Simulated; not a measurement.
Input file for the program:

Input:
```yaml
crystal:
  lattice:
    - [5.4376980094, 0.0, 0.0]
    - [-2.7188490047, 4.7091846142, 0.0]
    - [0.0, 0.0, 4.3028357954]
  atoms:
    - { symbol: La, position: [0.0, 0.0, 0.0] }
    - { symbol: Ga, position: [0.5, 0.0, 0.5] }
    - { symbol: Ga, position: [0.5, 0.5, 0.5] }
    - { symbol: Ga, position: [0.0, 0.5, 0.5] }
    - { symbol: Pd, position: [0.6666666667, 0.3333333333, 0.0] }
    - { symbol: Pd, position: [0.3333333333, 0.6666666667, 0.0] }
kpoints:
  mp_grid: { grid: [9, 9, 10] }
hamiltonian:
  xc: r2scan
  pseudopotentials: { paw: { folder: ./paw }, kind: paw }
scf:
  occupations: { method: gaussian, width: 0.1 }
relax:
  f_tol: 0.01
  max_steps: 60
  cell: { stress_tol: 0.015 }
output: { eigenvalues: true }
```

Output (shortened):

```
Pseudopotential: La, paw, valence charge 11
Pseudopotential: Ga, paw, valence charge 13
Pseudopotential: Pd, paw, valence charge 18
Functional definition: r2SCAN
Crystal: 6 atoms, lattice volume = 110.183 Å³
Basis set: ecut = 500 eV, 2775 PW (Γ), exchange–correlation on 160×160×128 points (64 copies of the dense FFT grid, shifted against one another)
Bands: 52, of which v1, the nominal top of the filled ones, is band 43 counted from 1 (42 counted from 0)
Symmetry: 24 space group operations
Space group: P6/mmm (ITA 191), of the structure as read, at distance tolerance 4.8e-5 Å
k-points: 72 of 810
SCF iter   1: F=—  HF=-31638.148983 eV  |F-HF|=—  |Δ(HF+E_count)|=         —  Δρ=6.36e-1  dr2=8.62e2  dr2_τ=1.48e1  ethr=3.10e-3  ⟨swp⟩=5.8  Hψ=11786  notcnv=0
preconditioner: auto → Kerker (q_TF=auto, 2.618 Å⁻¹)
SCF iter   2: F=—  HF=-31643.768741 eV  |F-HF|=—  |Δ(HF+E_count)|=    5.62e0  Δρ=2.96e-1  dr2=1.07e2  dr2_τ=2.31e1  ethr=3.10e-3  ⟨swp⟩=11.7  Hψ=20739  notcnv=0  defer=86
SCF iter   3: F=—  HF=-31626.969305 eV  |F-HF|=—  |Δ(HF+E_count)|=    1.68e1  Δρ=1.69e-1  dr2=3.97e1  dr2_τ=1.04e0  ethr=3.10e-3  ⟨swp⟩=6.7  Hψ=9565  notcnv=0  defer=133
SCF iter   4: F=—  HF=-31615.796864 eV  |F-HF|=—  |Δ(HF+E_count)|=    1.12e1  Δρ=7.37e-2  dr2=8.92e0  dr2_τ=2.00e-1  ethr=3.10e-3  ⟨swp⟩=5.6  Hψ=9147  notcnv=0  defer=153
SCF iter   5: F=—  HF=-31613.039772 eV  |F-HF|=—  |Δ(HF+E_count)|=    2.76e0  Δρ=3.79e-2  dr2=2.89e0  dr2_τ=5.22e-2  ethr=3.10e-3  ⟨swp⟩=3.9  Hψ=7793  notcnv=0  defer=204
SCF iter   6: F=—  HF=-31612.536745 eV  |F-HF|=—  |Δ(HF+E_count)|=   5.03e-1  Δρ=2.71e-2  dr2=1.48e0  dr2_τ=2.30e-2  ethr=3.10e-3  ⟨swp⟩=4.5  Hψ=5116  notcnv=0  defer=214
SCF iter   7: F=—  HF=-31612.258342 eV  |F-HF|=—  |Δ(HF+E_count)|=   2.78e-1  Δρ=1.87e-2  dr2=7.27e-1  dr2_τ=1.04e-2  ethr=1.72e-3  ⟨swp⟩=4.7  Hψ=4783  notcnv=0  defer=249
SCF iter   8: F=—  HF=-31612.049268 eV  |F-HF|=—  |Δ(HF+E_count)|=   2.09e-1  Δρ=5.21e-3  dr2=5.54e-2  dr2_τ=7.86e-4  ethr=8.46e-4  ⟨swp⟩=6.1  Hψ=9546  notcnv=0  defer=241
SCF iter  14: F=-31612.035617 eV  HF=-31612.035617 eV  |F-HF|=5.75e-8  |Δ(HF+E_count)|=   9.05e-8  Δρ=5.94e-6  dr2=9.87e-8  dr2_τ=1.49e-9  ethr=1.16e-10  ⟨swp⟩=13.2  Hψ=20466  notcnv=0
SCF 1 converged in 14 iterations: F = -31612.035617 eV  dr2 = 9.87e-8
relax step   1: F+E_penalty+E_count = -31612.03561681 eV  Δ(F+E_penalty+E_count) = +0.000e0 eV  max|allowed force component| = 5.089e-17 eV/Å  Δτ_max = 0.0000 Å  P = -0.058 GPa  Ω = 110.183 Å³  (14 SCF iters, dr2 threshold 1.00e-7 eV, accepted)
Crystal: 6 atoms, lattice volume = 110.052 Å³
iter 1 solved again at ethr=2.07e-7 eV; its pass at ethr=3.10e-3 eV (dr2=1.78e-4 eV) is discarded
SCF iter   1: F=—  HF=-31612.035498 eV  |F-HF|=—  |Δ(HF+E_count)|=         —  Δρ=2.98e-4  dr2=1.67e-4  dr2_τ=1.61e-4  ethr=2.07e-7  ⟨swp⟩=2.0  Hψ=15307  notcnv=0
preconditioner: auto → Kerker (q_TF=auto, 2.618 Å⁻¹)
SCF iter   2: F=—  HF=-31612.035824 eV  |F-HF|=—  |Δ(HF+E_count)|=   3.25e-4  Δρ=1.45e-4  dr2=1.64e-5  dr2_τ=4.87e-6  ethr=1.94e-7  ⟨swp⟩=2.0  Hψ=6560  notcnv=0
SCF iter   3: F=—  HF=-31612.035821 eV  |F-HF|=—  |Δ(HF+E_count)|=   2.59e-6  Δρ=6.72e-5  dr2=5.70e-6  dr2_τ=1.37e-7  ethr=1.91e-8  ⟨swp⟩=2.0  Hψ=4466  notcnv=0
SCF iter   4: F=—  HF=-31612.035821 eV  |F-HF|=—  |Δ(HF+E_count)|=   3.27e-7  Δρ=1.93e-5  dr2=8.81e-7  dr2_τ=7.59e-9  ethr=6.62e-9  ⟨swp⟩=2.0  Hψ=6161  notcnv=0
SCF iter   5: F=—  HF=-31612.035821 eV  |F-HF|=—  |Δ(HF+E_count)|=   4.99e-8  Δρ=8.74e-6  dr2=9.97e-8  dr2_τ=2.40e-9  ethr=1.02e-9  ⟨swp⟩=2.0  Hψ=6159  notcnv=0
SCF iter   6: F=-31612.035821 eV  HF=-31612.035821 eV  |F-HF|=1.66e-9  |Δ(HF+E_count)|=   1.57e-8  Δρ=5.09e-6  dr2=2.48e-8  dr2_τ=8.09e-10  ethr=5.62e-11  ⟨swp⟩=4.2  Hψ=13023  notcnv=0
SCF 2 converged in 6 iterations: F = -31612.035821 eV  dr2 = 2.48e-8
relax step   2: F+E_penalty+E_count = -31612.03582127 eV  Δ(F+E_penalty+E_count) = -2.045e-4 eV  max|allowed force component| = 7.787e-17 eV/Å  Δτ_max = 0.0000 Å  P = +0.057 GPa  Ω = 110.052 Å³  energy of the carried Pulay correction = +8.153e-5 eV  (6 SCF …
Crystal: 6 atoms, lattice volume = 110.142 Å³
iter 1 solved again at ethr=1.11e-7 eV; its pass at ethr=3.10e-3 eV (dr2=9.55e-5 eV) is discarded
SCF iter   1: F=—  HF=-31612.035720 eV  |F-HF|=—  |Δ(HF+E_count)|=         —  Δρ=2.21e-4  dr2=1.02e-4  dr2_τ=2.06e-5  ethr=1.11e-7  ⟨swp⟩=2.3  Hψ=14326  notcnv=0
preconditioner: auto → Kerker (q_TF=auto, 2.618 Å⁻¹)
SCF iter   2: F=—  HF=-31612.035774 eV  |F-HF|=—  |Δ(HF+E_count)|=   5.39e-5  Δρ=9.10e-5  dr2=6.64e-6  dr2_τ=2.67e-6  ethr=1.11e-7  ⟨swp⟩=2.0  Hψ=4906  notcnv=0
SCF iter   3: F=—  HF=-31612.035769 eV  |F-HF|=—  |Δ(HF+E_count)|=   5.05e-6  Δρ=4.00e-5  dr2=3.04e-6  dr2_τ=4.75e-8  ethr=7.72e-9  ⟨swp⟩=2.0  Hψ=5157  notcnv=0
SCF iter   4: F=—  HF=-31612.035768 eV  |F-HF|=—  |Δ(HF+E_count)|=   3.86e-7  Δρ=1.05e-5  dr2=4.14e-7  dr2_τ=1.83e-9  ethr=3.53e-9  ⟨swp⟩=2.0  Hψ=4958  notcnv=0
SCF iter   5: F=—  HF=-31612.035768 eV  |F-HF|=—  |Δ(HF+E_count)|=   8.06e-8  Δρ=4.60e-6  dr2=4.92e-8  dr2_τ=8.10e-10  ethr=4.81e-10  ⟨swp⟩=2.0  Hψ=5979  notcnv=0
SCF iter   6: F=-31612.035768 eV  HF=-31612.035768 eV  |F-HF|=1.16e-9  |Δ(HF+E_count)|=   7.57e-9  Δρ=1.98e-6  dr2=7.10e-9  dr2_τ=1.19e-10  ethr=1.24e-11  ⟨swp⟩=4.1  Hψ=13316  notcnv=0
SCF 3 converged in 6 iterations: F = -31612.035768 eV  dr2 = 7.10e-9
relax step   3: F+E_penalty+E_count = -31612.03576822 eV  Δ(F+E_penalty+E_count) = +5.305e-5 eV  max|allowed force component| = 3.701e-17 eV/Å  Δτ_max = 0.0000 Å  P = -0.038 GPa  Ω = 110.142 Å³  energy of the carried Pulay correction = +2.433e-5 eV  (6 SCF …
Crystal: 6 atoms, lattice volume = 110.107 Å³
iter 1 solved again at ethr=1.83e-8 eV; its pass at ethr=3.10e-3 eV (dr2=1.58e-5 eV) is discarded
SCF iter   1: F=—  HF=-31612.035789 eV  |F-HF|=—  |Δ(HF+E_count)|=         —  Δρ=9.04e-5  dr2=1.67e-5  dr2_τ=4.26e-6  ethr=1.83e-8  ⟨swp⟩=2.0  Hψ=14845  notcnv=0
preconditioner: auto → Kerker (q_TF=auto, 2.618 Å⁻¹)
SCF iter   2: F=—  HF=-31612.035796 eV  |F-HF|=—  |Δ(HF+E_count)|=   7.61e-6  Δρ=3.67e-5  dr2=1.05e-6  dr2_τ=4.33e-7  ethr=1.83e-8  ⟨swp⟩=2.0  Hψ=6683  notcnv=0
SCF iter   3: F=—  HF=-31612.035796 eV  |F-HF|=—  |Δ(HF+E_count)|=   9.97e-8  Δρ=1.65e-5  dr2=4.87e-7  dr2_τ=7.89e-9  ethr=1.23e-9  ⟨swp⟩=2.1  Hψ=4656  notcnv=0
SCF iter   4: F=—  HF=-31612.035796 eV  |F-HF|=—  |Δ(HF+E_count)|=   5.22e-8  Δρ=4.64e-6  dr2=6.36e-8  dr2_τ=2.74e-10  ethr=5.66e-10  ⟨swp⟩=2.1  Hψ=4991  notcnv=0
SCF iter   5: F=-31612.035796 eV  HF=-31612.035796 eV  |F-HF|=5.27e-9  |Δ(HF+E_count)|=   1.46e-8  Δρ=1.79e-6  dr2=7.90e-9  dr2_τ=1.22e-10  ethr=1.02e-11  ⟨swp⟩=3.0  Hψ=16020  notcnv=0
SCF 4 converged in 5 iterations: F = -31612.035796 eV  dr2 = 7.90e-9
relax step   4: F+E_penalty+E_count = -31612.03579622 eV  Δ(F+E_penalty+E_count) = -2.800e-5 eV  max|allowed force component| = 8.327e-17 eV/Å  Δτ_max = 0.0000 Å  P =  0.000 GPa  Ω = 110.107 Å³  energy of the carried Pulay correction = +4.646e-5 eV  (5 SCF …
Crystal: 6 atoms, lattice volume = 110.107 Å³
iter 1 solved again at ethr=1.33e-8 eV; its pass at ethr=3.10e-3 eV (dr2=1.14e-5 eV) is discarded
SCF iter   1: F=—  HF=-31612.035755 eV  |F-HF|=—  |Δ(HF+E_count)|=         —  Δρ=4.05e-6  dr2=1.00e-8  dr2_τ=1.48e-8  ethr=1.33e-8  ⟨swp⟩=3.7  Hψ=24010  notcnv=0
preconditioner: auto → Kerker (q_TF=auto, 2.618 Å⁻¹)
SCF iter   2: F=—  HF=-31612.035755 eV  |F-HF|=—  |Δ(HF+E_count)|=   2.90e-7  Δρ=2.48e-6  dr2=4.36e-9  dr2_τ=7.98e-10  ethr=1.17e-11  ⟨swp⟩=2.2  Hψ=6878  notcnv=0
SCF iter   3: F=—  HF=-31612.035755 eV  |F-HF|=—  |Δ(HF+E_count)|=   2.43e-9  Δρ=1.05e-6  dr2=1.91e-9  dr2_τ=1.32e-10  ethr=5.07e-12  ⟨swp⟩=2.1  Hψ=5962  notcnv=0
SCF iter   4: F=—  HF=-31612.035755 eV  |F-HF|=—  |Δ(HF+E_count)|=  4.91e-10  Δρ=4.33e-7  dr2=2.90e-10  dr2_τ=1.42e-11  ethr=2.23e-12  ⟨swp⟩=2.0  Hψ=6125  notcnv=0
SCF iter   5: F=—  HF=-31612.035755 eV  |F-HF|=—  |Δ(HF+E_count)|=  6.91e-11  Δρ=1.06e-7  dr2=1.77e-11  dr2_τ=8.84e-13  ethr=1.00e-12  ⟨swp⟩=2.0  Hψ=4899  notcnv=0
SCF iter   6: F=—  HF=-31612.035755 eV  |F-HF|=—  |Δ(HF+E_count)|=  1.09e-11  Δρ=6.83e-8  dr2=5.43e-12  dr2_τ=5.18e-13  ethr=1.00e-12  ⟨swp⟩=5.7  Hψ=17145  notcnv=0
SCF iter   7: F=-31612.035755 eV  HF=-31612.035755 eV  |F-HF|=0.00e0  |Δ(HF+E_count)|=  7.28e-12  Δρ=2.81e-8  dr2=1.02e-12  dr2_τ=4.00e-14  ethr=1.00e-12  ⟨swp⟩=5.0  Hψ=14899  notcnv=0
SCF 5 converged in 7 iterations: F = -31612.035755 eV  dr2 = 1.02e-12
relax step   5: F+E_penalty+E_count = -31612.03575481 eV  Δ(F+E_penalty+E_count) = +4.141e-5 eV  max|allowed force component| = 8.789e-17 eV/Å  Δτ_max = 0.0000 Å  P =  0.000 GPa  Ω = 110.107 Å³  stress off target by 5.93e-4 GPa  SCF on the basis re-selected …
basis re-selected at this cell: Δ(F+E_penalty+E_count) = +4.141e-5 eV, ΔP =  0.000 GPa vs the last step
the relaxation is at rest under the 24 symmetry operations that the run kept from its start: a minimum is not shown …
SCF converged after 7 iterations
Free energy (F): -31612.035755 eV
Harris-Foulkes:  -31612.035755 eV  (|F-HF|=0.00e0)
Internal energy: -31612.024818 eV  (E = F + TS)
E sigma→0 (E₀):  -31612.030286 eV
Entropy (-TS):   -0.010937 eV (-1.823 meV/atom)
Fermi energy:    14.181803 eV
--- Per-component energies (eV) ---
  E_band       = -497.478200
  E_kinetic    = 1423.801913
  E_local      = -9295.988946  (includes V_loc(G=0)·N_el)
  E_nonlocal   = 552.303143
  E_hartree    = 4861.573257
  E_xc         = -569.783389
  E_vxc        = -714.572173  (∫ρ·V_xc dr)
  E_paw        = -19121.685952  (= ΣΔE_a)
  E_vpaw       = -2232.953859  (= ΣTr[D̂ρ^β])
  E_aug_tail   = 0.000404  (compensation charges beyond the density's cutoff)
  E_vtau       = 46.784744  (kinetic-family band-sum trace: ∫τ·v_τ [+ j·A + Jᵃ·Aᵃ] dr)
  E_ewald      = -9459.450109
  E_core_change = -2.795139  (= ΣΔE_core)
  E_smearing   = -0.010937  (= −TS)
  E_closure    = 0.000000  (closes the sum)
  Σ components = -31612.035755   (vs F -31612.035755, Δ=0.00e0)
  [band-id]    e_kinetic+e_local+e_nonlocal+2·e_hartree+e_vxc+e_vpaw+e_augmentation_tail+e_vtau = -497.478260   (vs E_band -497.478200, Δ=-5.98e-5)
--- Forces (eV/Å), atoms counted from 1 ---
  atom   1  La     0.00000000     0.00000000     0.00000000
  atom   2  Ga     0.00000000     0.00000000     0.00000000
  atom   3  Ga     0.00000000     0.00000000     0.00000000
  atom   4  Ga     0.00000000     0.00000000     0.00000000
  atom   5  Pd     0.00000000     0.00000000     0.00000000
  atom   6  Pd     0.00000000     0.00000000     0.00000000
  max |Σ_I F_I| component: 0.0 eV/Å
--- Stress (GPa, compression-positive) ---
       -0.000593       0.000000       0.000000
        0.000000      -0.000593       0.000000
        0.000000       0.000000       0.000213
  P = ⅓ Tr σ = -0.0003 GPa (-0.003 kbar)
--- Band table (eV; the first three rows and the last of 72) ---
  k-point 0: bands = ["-72.8870", "-72.8822", "-37.8966", "-37.8893", "-37.7725", "-37.7725", "-37.7352", "-37.7352", "-19.3948", "-2.7835", "-2.7835", "-2.6322", "-1.4180", "-1.2777", "-1.2777", "-1.1939", "-1.0865", "-1.0779", "-1.0779", "-0.9454", …
  k-point 1: bands = ["-72.8870", "-72.8822", "-37.8968", "-37.8894", "-37.7725", "-37.7725", "-37.7352", "-37.7352", "-19.3935", "-2.7835", "-2.7835", "-2.6631", "-1.4152", "-1.2776", "-1.2776", "-1.1995", "-1.0823", "-1.0722", "-1.0722", "-0.9458", …
  k-point 2: bands = ["-72.8870", "-72.8822", "-37.8972", "-37.8895", "-37.7724", "-37.7724", "-37.7352", "-37.7352", "-19.3900", "-2.7833", "-2.7833", "-2.7420", "-1.4082", "-1.2773", "-1.2773", "-1.2142", "-1.0717", "-1.0574", "-1.0574", "-0.9470", …
  k-point 71: bands = ["-72.8846", "-72.8846", "-37.8941", "-37.8941", "-37.7761", "-37.7538", "-37.7538", "-37.7315", "-19.3777", "-2.8960", "-2.7805", "-2.7805", "-1.2157", "-1.1645", "-1.1645", "-1.1121", "-1.1121", "-1.0403", "-1.0403", "-1.0240", …
--- Relaxed structure (4 steps of the walk, 4 accepted, 1 SCFs on fresh bases) ---
  F+E_penalty+E_count = -31612.03575481 eV   max|allowed force component| = 8.789e-17 eV/Å   (the final SCF, on the basis selected at the relaxed cell)
  cell:  # Å, volume = 110.1071 Å³
    - [5.432565301171072, 0.0, 0.0]
    - [-2.716282650585536, 4.704739558532008, 0.0]
    - [0.0, 0.0, 4.307991991956718]
  atoms:
    - { symbol: La, position: [0.0, 0.0, 0.0] }
    - { symbol: Ga, position: [0.5, 0.0, 0.5] }
    - { symbol: Ga, position: [0.5, 0.5, 0.5] }
    - { symbol: Ga, position: [0.0, 0.5, 0.5] }
    - { symbol: Pd, position: [0.6666666666666667, 0.3333333333333333, 0.0] }
    - { symbol: Pd, position: [0.3333333333333333, 0.6666666666666667, 0.0] }
```

Cost: roughly 7 core-minutes on shared cores.

The workflow started from a Materials Project entry (that database holds measured and hypothetical structures alike); the Crystallography Open Database files this formula in space group No. 191, but the cells were not matched. Its standing as an ambient phase is unchecked. Symmetry was held in the r²SCAN relaxation; whether a distortion lowers the energy is not shown. The run is not spin-polarised. Spin–orbit coupling is left out wherever it is not named.

Potentials: the earlier of the program's two PAW sets. The files were generated under PBE; for other functionals the program regenerates the frozen cores, and for LDA and PBEsol the local potential too.

The program is a plane-wave DFT code.
